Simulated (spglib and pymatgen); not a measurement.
HgF: a form to analyse

A powder of HgF is tetragonal.

Simulated powder pattern, Cu Kα, λ = 1.54184 Å (kinematic, ideal powder, no thermal factors, no anomalous dispersion; the 18 strongest lines at most, above 1 %, up to 2θ = 90°):

```csv
2θ (°),I/Imax (%)
25.65,100
32.42,26
34.56,21
34.67,56
48.11,35
48.20,35
49.84,20
56.88,24
60.73,18
62.07,8.8
71.79,21
73.16,6.4
78.53,6.2
78.98,4.8
82.31,7.9
82.99,8.1
83.56,9.2
88.78,4.9
```

Task: Assign Miller indices and find the cell.

Result: Centring I, a = 3.6589 Å, b = 3.6589 Å, c = 11.0455 Å, α = 90.00°, β = 90.00°, γ = 90.00°. Lines: 25.65° (101), 32.42° (004), 34.56° (103), 34.67° (110), 48.11° (105), 48.20° (114), 49.84° (200), 56.88° (211), 60.73° (204), 62.07° (213), 71.79° (215), 73.16° (220), 78.53° (118), 78.98° (301), 82.31° (224), 82.99° (109), 83.56° (310), 88.78° (208). The structure behind the pattern has space group I4/mmm (No. 139); the lines alone need not fix it.

The structure is the DFT-relaxed one (GGA, GGA+U or r2SCAN) of Materials Project entry mp-706. (spglib and pymatgen; tolerance 0.01 Å.)
